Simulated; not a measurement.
Relaxed-ion elastic tensor of TaTe (CsCl type, space group No. 221) in GPa (Voigt order), r²SCAN (plane waves, PAW); density 12.98 g/cm³, 19.73 Å³ per atom.

```
 264  98.6  98.6   0.0   0.0   0.0
98.6   264  98.6   0.0   0.0   0.0
98.6  98.6   264   0.0   0.0   0.0
 0.0   0.0   0.0   102   0.0   0.0
 0.0   0.0   0.0   0.0   102   0.0
 0.0   0.0   0.0   0.0   0.0   102
```

Task: Is the crystal mechanically stable?

Result: Yes: the smallest eigenvalue of C is 102 GPa.

Task: Work out the Voigt, Reuss and Hill averages.

Result: K_V = 154, K_R = 154, K_H = 154; G_V = 94.1, G_R = 93.2, G_H = 93.7 GPa.

Task: Give Young's modulus, Poisson's ratio, Pugh's ratio and the universal anisotropy index.

Result: E = 9KG/(3K + G) = 234 GPa; ν = 0.25; K/G = 1.64 (brittle by the Pugh limit of 1.75); A_U = 5G_V/G_R + K_V/K_R − 6 = 0.05.

Task: Estimate the sound speeds and the Debye temperature.

Result: v_l = √((K + 4G/3)/ρ) = 4630 m/s, v_t = √(G/ρ) = 2690 m/s, mean 2980 m/s; Θ = (h/k)(3n/4πV)^(1/3) v_m = 328 K.

Task: Give the Zener ratio and Young's modulus along [100], [110] and [111].

Result: A = 2C44/(C11 − C12) = 1.23; 1/E = S11 − 2(S11 − S12 − S44/2)Γ with Γ = 0, 1/4, 1/3 gives 211, 239, 250 GPa.

Space group Pm-3m (CsCl type). The start of the workflow was typed in or built on a structure type; neither database checked (COD, Materials Project) lists it. Whether it is the stable phase at ambient conditions was not checked. The r²SCAN relaxation kept the symmetry of its start; its stability against distortions is not shown here. The run is not spin-polarised. Its formation energy is positive at this level, so the cell may be metastable or incomplete. With an odd number of electrons in the cell and no spin polarisation, the count alone makes it a metal. As this level gives no gap, shear constants depend on the k-mesh and smearing (Fermi–Dirac, 0.1 eV here). On the denser mesh and wider smearing of the elastic run this cell carries a stress of 0.4 GPa. Spin–orbit coupling is left out wherever it is not named.

Potentials: the earlier of the program's two PAW sets. The files were generated under PBE; for other functionals the program regenerates the frozen cores, and for LDA and PBEsol the local potential too.
